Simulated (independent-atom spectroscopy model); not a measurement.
Calculated for a thin film: kinematic factor at the mean atomic weight, Rutherford cross section in the laboratory frame with L'Ecuyer screening, area = atoms × cross section. Energy loss, isotope splitting and nuclear resonances are left out, resolution is ideal, and atoms about as light as the ion give no peak. Conditions: 1 MeV ⁴He ions, scattering angle 120°.

Question: Which composition gives this spectrum?

```
energy (keV)  relative intensity
         590                0.97
         941               100.0
```

In this model the signal per atom, relative to the largest, is 0.0193 for the peak at 590, 1.00 for the peak at 941.

A. Na₂Au
B. Na₂Au₃
C. Na₃Au
D. NaAu₂

Answer: D. Assignments: 590 Na, 941 Au. Intensity over signal per atom gives Na 0.97/0.0193 ≈ 50, Au 100.0/1.00 ≈ 100, in the ratio 1 : 2.
